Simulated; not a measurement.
AlIr3N:
```xyz
5
Lattice="4.0522 0.0000 0.0000 0.0000 4.0522 0.0000 0.0000 0.0000 4.0522" Properties=species:S:1:pos:R:3 pbc="T T T"
Al     0.0000     0.0000     0.0000
Ir     0.0000     2.0261     2.0261
Ir     2.0261     0.0000     2.0261
Ir     2.0261     2.0261     0.0000
N      2.0261     2.0261     2.0261
```

Relaxed with r²SCAN. Special points in fractions of this cell's reciprocal vectors: Γ (0.000, 0.000, 0.000); X (0.000, 0.500, 0.000); M (0.500, 0.500, 0.000); R (0.500, 0.500, 0.500).

**Question.** List the band energies nearest the Fermi level at these points for DFT-r²SCAN without spin polarisation with PAW potentials.

**Answer.** In eV from the Fermi level; about four levels below and three above (degenerate sets whole), none deeper than 8.9 eV; points with the same levels are listed once.

```tsv
k	below	above
Γ	-2.45 -2.45 -2.45 -1.96 -1.96	0.28 0.28 0.28
X	-2.16 -1.48 -0.95 -0.95	0.28 2.03 2.31
M	-2.07 -1.43 -1.04 -0.22	0.67 0.67 1.53
R	-2.90 -2.90 -2.90 -1.67 -1.67	0.03 0.03 0.03
```

Space group Pm-3m (anti-perovskite). The start of the workflow was typed in or built on a structure type; neither database checked (COD, Materials Project) lists it. Whether it is the stable phase at ambient conditions was not checked. The cell was relaxed with r²SCAN under the symmetry of its start; its stability against distortions is not shown here. The bands are those of the non-magnetic state; a spin-polarised relaxation in the same workflow ended with a moment of about 0.87 μB per cell, so the non-magnetic state may not be the lowest. The volume moved by 18 % from the start of the relaxation. Its formation energy is positive at this level, so the cell may be metastable or incomplete. Spin–orbit coupling is left out wherever it is not named.

Potentials: the earlier of the program's two PAW sets. The files were generated under PBE; for other functionals the program regenerates the frozen cores, and for LDA and PBEsol the local potential too.
